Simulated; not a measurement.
## CmC (zincblende structure)

Method: PBE+U (U_eff = 4 eV on Cm 5f), scalar-relativistic; collinear spin; PAW, 420 eV, Γ-centred 10×10×10 mesh, 0.05 eV Gaussian smearing; PAW files: the program's generated set soft_2.

```
Cm C
1.0
     0.00000    2.76603    2.76603
     2.76603    0.00000    2.76603
     2.76603    2.76603    0.00000
Cm C
1 1
Direct
  0.00000 0.00000 0.00000
  0.25000 0.25000 0.25000
```

The structure was built from a prototype; whether the compound forms in it isn't claimed.

Magnetic state: ferromagnetic, site spin moments Cm 6.36; C -0.39 μB.

The run above is the reference. The same cell was run again with other input settings; several of them aren't fit for production, so the rows show the settings' effect and aren't properties of the material.

| keys changed | outcome | ΔE (meV/atom) | P (GPa) | gap on the mesh (eV) | cell moment (μB) | largest force component (eV/Å) | SCF iterations | rough core-seconds | new warnings |
| --- | --- | --- | --- | --- | --- | --- | --- | --- | --- |
| none (reference) | converged | 0.0 | 0.0 | metal | 6.55 | 0.000 | – | – | – |
| hamiltonian.xc: "pbe" → "lda"; kpoints.mp_grid.grid: [10, 10, 10] → [15, 15, 15] | converged | – | -6.2 | metal | 6.71 | 0.000 | 11 | 20 | given moment on shells |
| scf.occupations.method: "gaussian" → "methfessel_paxton"; scf.occupations.width: 0.05 → 0.01; basis.ecutwfc: 420 → "500 eV" | converged | -3.2 | -0.1 | metal | 6.54 | 0.000 | 11 | 10 | given moment on shells |
| scf.mixing.preconditioner: "kerker_dos"; basis.ecutwfc: 420 → "33.1 Ry" | converged | -2.0 | 0.0 | metal | 6.55 | 0.000 | 11 | 9 | given moment on shells |
| hamiltonian.dispersion: "d3bj" | converged | – | -4.4 | metal | 6.55 | 0.000 | 11 | 9 | given moment on shells |
| basis.ecutrho_ratio: 4 → 9 | converged | 0.0 | 0.0 | metal | 6.55 | 0.000 | 11 | 11 | given moment on shells |

ΔE is the energy with the smearing extrapolated to zero. It is left out where the change alters the Hamiltonian or the spin treatment. The varied runs start from atomic densities (corrected by the program's trained start where that serves), with the default search for lower states unless a row changes it, while the reference went on from a saved state, so a magnet may end in another state whatever the setting.

(1) What happens with these changes: kpoints.mp_grid.grid: [10, 10, 10] → [5, 5, 5]; scf.occupations.method: "gaussian" → "methfessel_paxton"; scf.occupations.width: 0.05 → 0.1?

Answer:

(1) outcome converged, ΔE (meV/atom) -16.6, P (GPa) -0.2, gap on the mesh (eV) metal, cell moment (μB) 6.96, largest force component (eV/Å) 0.000, SCF iterations 11, rough core-seconds 3, new warnings given moment on shells.

The pair part of a dispersion correction pulls inward (a three-body part mostly pushes out), and in metals and ionic crystals with large ions it often overbinds.

2 further runs (cut off, refused for memory, with changed atoms or starts, or in doubt) are left out.

Of the reference: These numbers lack spin–orbit coupling. The run wasn't fully tested for a lower electronic state. Site moments are of spin, integrated over atomic spheres.
